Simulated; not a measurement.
AgBr (rock salt, Fm-3m), r²SCAN in a plane-wave PAW code: ε∞ = 5.23, cell volume 48.40 Å³. Infrared-active transverse modes:

```csv
ω_TO (cm⁻¹),oscillator strength S_xx (e²/amu)
82.6,0.04797
```

Task: Compute the static dielectric constant.

Result: Each mode adds (4.921e7/V) S/ω²: 7.14. So ε0 = 12.4.

Task: What LO frequency does the Lyddane–Sachs–Teller relation give?

Result: ω_LO = ω_TO √(ε0/ε∞) = 127 cm⁻¹.

Symmetry was held in the r²SCAN relaxation; phonons on a q-mesh show no instability. The run is not spin-polarised. Spin–orbit coupling is left out wherever it is not named.

Potentials: the later of the program's two PAW sets.
